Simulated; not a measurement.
A starting guess for AsRu:

```yaml
crystal:
  lattice:
    - [3.07623, 0.00000, 0.00000]
    - [0.00000, 3.07623, 0.00000]
    - [0.00000, 0.00000, 3.07623]
  atoms:
    - { symbol: Ru, position: [0.00000, 0.00000, 0.00000] }
    - { symbol: As, position: [0.50000, 0.50000, 0.50000] }
```

Question: What pressure does PBEsol in a plane-wave PAW code find here?

Answer: -7.4 GPa.

Question: Cell and atoms are relaxed under the start's symmetry. What changes?

Answer: The volume shrinks by 3.5 % and the energy changes by -12 meV/atom; space group Pm-3m. Structure at the end of this first relaxation, on a coarse k-mesh:
```yaml
crystal:
  lattice:
    - [3.03948, 0.00000, 0.00000]
    - [0.00000, 3.03948, 0.00000]
    - [0.00000, 0.00000, 3.03948]
  atoms:
    - { symbol: Ru, position: [0.00000, 0.00000, 0.00000] }
    - { symbol: As, position: [0.50000, 0.50000, 0.50000] }
```

The cell is a constructed one: a structure type filled with these elements; neither database checked (COD, Materials Project) lists it. Whether it is the stable phase at ambient conditions was not checked. The PBEsol relaxation kept the symmetry of its start; its stability against distortions is not shown here. No spin polarisation was allowed.

Potentials: the earlier of the program's two PAW sets. The files were generated under PBE; for other functionals the program regenerates the frozen cores, and for LDA and PBEsol the local potential too.
